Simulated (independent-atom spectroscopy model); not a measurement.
X-ray reflectivity of Si / InP

Model calculation of the specular X-ray reflectivity by Parratt recursion with Névot-Croce roughness and Henke factors; no beam divergence or background; θ is the grazing angle of incidence, not 2θ. Photon energy 6930.3 eV; layers from the top.

```csv
layer,density (g/cm³),thickness (nm),roughness of its top (nm)
Si,2.07,5.71,0.26
InP,4.81,substrate,0.4
```

```
θ (°)  log₁₀ R
  0.1    -0.01
 0.15    -0.02
  0.2    -0.04
 0.25    -0.07
  0.3    -0.13
 0.35    -0.50
  0.4    -1.35
 0.45    -2.08
  0.5    -2.91
 0.55    -3.52
  0.6    -3.13
 0.65    -2.89
  0.7    -2.78
 0.75    -2.74
  0.8    -2.75
 0.85    -2.79
  0.9    -2.86
 0.95    -2.95
    1    -3.07
 1.05    -3.21
  1.1    -3.37
 1.15    -3.57
  1.2    -3.82
 1.25    -4.14
  1.3    -4.58
 1.35    -5.32
  1.4    -6.36
 1.45    -5.15
  1.5    -4.72
 1.55    -4.49
  1.6    -4.35
 1.65    -4.28
  1.7    -4.25
 1.75    -4.25
  1.8    -4.28
 1.85    -4.34
  1.9    -4.42
 1.95    -4.53
    2    -4.67
 2.05    -4.85
```

The reflectivity stays below one half from 0.35° on. Away from its ends the grid shows 2 minima deeper than 0.02 in log₁₀ R, and log₁₀ R is -4.8 at 2.05°.
